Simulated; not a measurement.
AlB2-type PaSn₂

Level of theory: DFT, PBEsol, scalar-relativistic, collinear spin; plane waves to 420 eV with PAW datasets, 8×8×8 k-mesh, Gaussian smearing of 0.05 eV. The datasets are the program's generated set soft_2.

```
CELL_PARAMETERS angstrom
5.24030 0.00000 0.00000
-2.62015 4.53823 0.00000
0.00000 0.00000 3.05997
ATOMIC_POSITIONS crystal
Pa 0.00000 0.00000 0.00000
Sn 0.33333 0.66667 0.50000
Sn 0.66667 0.33333 0.50000
```

The start was a prototype's sites filled with these elements, not a measured cell.

Magnetic state: non-magnetic, site spin moments none.

The cell is relaxed to zero pressure at this level.

The cell has space group P6/mmm (read at 0.01 Å). In it the stress is 0.03, 0.03, 0.17, 0.00, 0.00, 0.00 GPa, so the shape isn't fully relaxed, and the largest force component 0.000 eV/Å. Each change below starts from this cell, without further relaxation. Stress is in GPa, positive in compression, in the order xx, yy, zz, yz, xz, xy; energies are counted from the cell above and are free energies with the smearing's entropy, which match forces and stress in a metal.

What happens when atom 1 (Pa) is moved by 0.08 Å along x?

The energy changes by 11.4 meV per cell, and the force on it along the shift is -0.287 eV/Å (−F/u = 3.58 eV/Å²). Stress: 0.26, 0.10, 0.33, 0.00, 0.00, 0.00.
| atom | Fx (eV/Å) | Fy | Fz |
| --- | --- | --- | --- |
| Pa1 | -0.287 | 0.000 | 0.000 |
| Sn2 | 0.143 | -0.027 | 0.000 |
| Sn3 | 0.143 | 0.027 | 0.000 |
In a harmonic crystal the energy would rise by −½F·u = ½ × 3.58 × 0.08² eV = 11.5 meV, which matches.

What stress follows from an engineering strain of -2 % in yz, atoms carried along?

0.01, 0.10, 0.45, 0.54, 0.00, 0.00 GPa; the energy changes by 2.7 meV per cell.
The change of the stress over the strain gives a clamped-atom stiffness of about 27 GPa for this component.
In a harmonic crystal the energy would rise by V(½Cε² − σ₀ε), with σ₀ the stress of the unstrained cell, = 2.4 meV, close to the run's value; the rest is anharmonic or numerical.

These numbers lack spin–orbit coupling. The run wasn't fully tested for a lower electronic state. The starting moments died out; a magnetic state reached from other starts isn't excluded.

Run times: 3 timed runs behind this (inputs of 3 atoms) took 6.4 to 11 s of wall time each, on 4 threads (processor not recorded). The program was a development build.
